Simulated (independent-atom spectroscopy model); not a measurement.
**X-ray reflectivity of In₂O₃ / InP**

Simulated: specular X-ray reflectivity by Parratt recursion with Névot-Croce roughness and Henke factors; no beam divergence or background; θ is the grazing angle of incidence, not 2θ. Photon energy 6930.3 eV; layers from the top.

| layer | density (g/cm³) | thickness (nm) | roughness of its top (nm) |
| --- | --- | --- | --- |
| In₂O₃ | 6.48 | 1.8 | 0.42 |
| InP | 4.81 | substrate | 0.38 |

(θ (°), log₁₀ R): (0.100, -0.03), (0.150, -0.04), (0.200, -0.06), (0.250, -0.09), (0.300, -0.15), (0.350, -0.40), (0.400, -0.89), (0.450, -1.22), (0.500, -1.45), (0.550, -1.65), (0.600, -1.81), (0.650, -1.96), (0.700, -2.09), (0.750, -2.21), (0.800, -2.31), (0.850, -2.42), (0.900, -2.51), (0.950, -2.61), (1.000, -2.69), (1.050, -2.78), (1.100, -2.86), (1.150, -2.94), (1.200, -3.02), (1.250, -3.10), (1.300, -3.18), (1.350, -3.26), (1.400, -3.34), (1.450, -3.42), (1.500, -3.49), (1.550, -3.57), (1.600, -3.65), (1.650, -3.73), (1.700, -3.81), (1.750, -3.89), (1.800, -3.97), (1.850, -4.05), (1.900, -4.14), (1.950, -4.22), (2.000, -4.31), (2.050, -4.39)

The reflectivity stays below one half from 0.35° on. Away from its ends the grid shows no minima deeper than 0.02 in log₁₀ R, and log₁₀ R is -4.4 at 2.05°.
